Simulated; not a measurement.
LaAg: stiffness from a series of strains

```xyz
2
Lattice="3.7600 0.0000 0.0000 0.0000 3.7600 0.0000 0.0000 0.0000 3.7600" Properties=species:S:1:pos:R:3 pbc="T T T"
La    1.8800    1.8800    1.8800
Ag    0.0000    0.0000    0.0000
```

Atom numbers follow the list: La1, Ag2.

The cell is COD entry 9008798, as deposited and not checked against the literature; nothing was relaxed.

Spin–orbit coupling is left out, though it moves levels of the heavy atoms by tenths of an eV or more.

Method: DFT, PBEsol, all-electron LAPW, scalar-relativistic.

Numerical set-up: a Γ-centred 9×9×9 k mesh, Fermi–Dirac smearing of 0.08 eV, basis error target 0.25 meV/atom, no spin polarisation.

The strain is applied along the Cartesian axes of the cell as listed (the other components stay zero). Fractional coordinates are held (clamped ions).

σ is the change of stress from the unstrained cell, whose pressure is -0.28 GPa (positive in compression); in σ tension is positive, so slopes are stress–strain coefficients at that pressure. In a metal the k mesh adds noise.

Only quantities that a quadratic follows smoothly over the whole series are listed; rougher ones are left out.

```
εxx = εyy  σzz (GPa)  σxx (GPa)
  -0.0200      -2.29      -2.62
   0.0000       0.00       0.00
   0.0100       0.95       1.17
   0.0200       1.80       2.26
```

Question: Fit the series and read off the stiffness at zero strain.

Answer: Least-squares fits y = p0 + p1 x + p2 x² to the rows give σzz (GPa): p1 = 102, p2 = -600; σxx (GPa): p1 = 122, p2 = -450. So 2 C12 = 102 GPa and C11 + C12 = 122 GPa.

Question: One run, at εxx = εyy = -0.0100, is withheld. Predict its row.

Answer: The fits give -1.09, -1.27; the run gave -1.08, -1.26.

Cost: 5 timed runs behind this (inputs of 2 atoms) took 17 to 21 s of wall time each (median 17 s), on one thread of Intel Xeon 6975P-C (Granite Rapids). Launch command: `dft run input.yaml --threads 1 --pin off --max-ram 3072MiB --backend cpu --events-out ev --progress --plain --runs-dir out`. The hosts were shared with other jobs. The program was a development build.
